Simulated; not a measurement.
GaN:
Space group F-43m (No. 216); a = 4.4984 Å, b = 4.4984 Å, c = 4.4984 Å, α = 90.00°, β = 90.00°, γ = 90.00°

| atom | site | symmetry | x | y | z |
|---|---|---|---|---|---|
| Ga | 4a | -43m | 0.0000 | 0.0000 | 0.0000 |
| N | 4d | -43m | 0.7500 | 0.7500 | 0.7500 |
(The calculation used a cell of 2 atoms; values per cell refer to that cell.)

Relaxed with PBEsol.

Task: Give the optical modes at the zone centre with their infrared activity from DFPT, the unnamed program at the PBEsol level (PAW).

Result: Transverse frequencies, without the LO–TO term; a row sums one degenerate level.

```csv
ω (cm⁻¹),degeneracy,IR ((D/Å)²/amu),activity,symmetry
536,3,41.92,IR,T2
```

Task: How high does the top mode go among those that the LO–TO term moves?

Result: 711 cm⁻¹ for q along x.

Symmetry was held in the PBEsol relaxation; phonons on a q-mesh show no instability.

Potentials: the earlier of the program's two PAW sets. The files were generated under PBE; for other functionals the program regenerates the frozen cores, and for LDA and PBEsol the local potential too.
